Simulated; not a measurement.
**From a trial cell to the properties of WC-type AcS**

Level of theory: DFT, PBE, scalar-relativistic, no spin polarisation; plane waves to 600 eV with PAW datasets, 10×10×8 k-mesh, Gaussian smearing of 0.05 eV. The datasets are the program's generated set soft_2.

The structure was built from a prototype; whether the compound forms in it isn't claimed.

The start:

```cif
data_structure
_symmetry_space_group_name_H-M 'P 1'
_symmetry_Int_Tables_number 1
_cell_length_a 4.1162
_cell_length_b 4.1162
_cell_length_c 4.0172
_cell_angle_alpha 90.000
_cell_angle_beta 90.000
_cell_angle_gamma 120.000
_cell_volume 58.95
loop_
_atom_site_label
_atom_site_type_symbol
_atom_site_fract_x
_atom_site_fract_y
_atom_site_fract_z
_atom_site_occupancy
Ac1 Ac 0.00000 0.00000 0.00000 1
S1 S 0.66667 0.33333 0.50000 1
```

The first steps of the search for zero pressure:

| run | level | k-mesh | kind | V (Å³/atom) | P (GPa) | gap on the mesh (eV) |
| --- | --- | --- | --- | --- | --- | --- |
| 1 | PBE | 6×6×6 | fixed cell | 29.47 | -1.0 | metal |

Q: At which volume does PBE reach zero pressure?

A: 28.99 Å³/atom, about 1.6 % under the start.

The steps that followed:

| run | level | k-mesh | kind | V (Å³/atom) | P (GPa) | E − E(final) (meV/atom) | gap on the mesh (eV) |
| --- | --- | --- | --- | --- | --- | --- | --- |
| 2 | PBE | 6×6×6 | shape and atoms relaxed, volume fixed | 29.47 | -1.0 | – | metal |
| 3 | PBE | 6×6×6 | shape and atoms relaxed, volume fixed | 29.28 | -0.6 | – | metal |
| 4 | PBE | 6×6×6 | shape and atoms relaxed, volume fixed | 29.03 | -0.1 | – | metal |
| 5 | PBE | 10×10×8 | shape and atoms relaxed, volume fixed | 29.03 | -0.1 | 0.0 | metal |
| 6 | PBE | 10×10×8 | shape and atoms relaxed, volume fixed | 28.91 | 0.2 | 0.0 | metal |
| 7 | PBE | 10×10×8 | shape and atoms relaxed, volume fixed | 28.99 | 0.0 | 0.0 | metal |

The cell is relaxed to zero pressure at this level.

The final structure (symmetry read at 0.01 Å). Symmetry: P-6m2, No. 187, hexagonal system. Conventional cell: a = 4.097 Å, b = 4.097 Å, c = 3.990 Å, α = 90.00°, β = 90.00°, γ = 120.00°. Ac (site symmetry -6m2) is surrounded by 6 S at 3.09 Å. S (site symmetry -6m2) has 6 Ac at 3.09 Å as nearest neighbours. (Neighbours are counted to 15 % beyond the shortest distance.)

```csv
atom,site,symmetry,x,y,z
Ac,1a,-6m2,0.0000,0.0000,0.0000
S,1f,-6m2,0.6667,0.3333,0.5000
```

At the final geometry the gap, band path included, is zero (metallic). The equation of state gives B0 = 61 GPa and B0′ = 3.9. Against the elements' standard states, run alike and uncorrected, the formation energy is -1.80 eV/atom. The runs in the table took roughly 5 core-minutes.

**What lies behind the numbers.**

With 27 valence electrons in the calculation's cell and no magnetic order, the bands, two electrons each, can't all be full or empty: band theory demands a metal. A formal count (Ac³⁺, S²⁻) leaves 1 electron a formula unit beyond the anions' closed shells. It goes into the bands above the anion p states, which fits the metal found.

Scalar-relativistic only: spin–orbit splittings of the heavy atoms' levels are missing. Spin polarisation wasn't tried.
